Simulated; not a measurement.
Question: C in space group I4_1/amd (No. 141; C on 8e) is relaxed with PBEsol in a plane-wave PAW code. What lattice parameters of the conventional cell result?

Answer: a = 2.524 Å, c = 8.625 Å.

Question: Give the free coordinates with the occupied sites.

Answer: In one choice of origin and axes:

```csv
atom,site,symmetry,x,y,z
C,8e,2mm.,0.0000,0.0000,0.4139
```

Question: Is it a metal or does it have a gap at this level?

Answer: No gap at this level.

The start of the workflow was typed in or built on a structure type; the Crystallography Open Database files this formula in space group No. 141, but the cells were not matched. It is not the phase usual at ambient conditions (space group No. 194, 227). The cell was relaxed with PBEsol under the symmetry of its start; of distortions, only those at the zone centre were tested.

Potentials: the earlier of the program's two PAW sets. The files were generated under PBE; for other functionals the program regenerates the frozen cores, and for LDA and PBEsol the local potential too.
